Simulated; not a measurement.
In plane-wave PAW r²SCAN+D4, PdI$_{2}$ in the orthorhombic phase (Pnnm; Pd on 2a, I on 4g) relaxes to a = 6.712 Å, b = 8.337 Å, c = 3.852 Å. Against the elements it lies at -26 kJ/mol of atoms, with no fitted shifts.

The Kohn–Sham gap is 0.95 eV (indirect). The electron mass is 0.51, 1.5, 8.2 mₑ (principal values).

Bader charges are Pd +0.18, I -0.09 e.

The first step of the workflow began from a Materials Project structure, measured or hypothetical; the Crystallography Open Database copy checked does not list it. COD files the formula under space group No. 14. Whether it is the stable phase at ambient conditions was not checked. The cell was relaxed with r²SCAN+D4 under the symmetry of its start; its stability against distortions is not shown here. The run is not spin-polarised. The references are the lowest solids computed at this level, not always the standard phases. Scalar-relativistic: spin–orbit coupling is off unless named, which matters more the heavier the elements.

Potentials: the later of the program's two PAW sets.
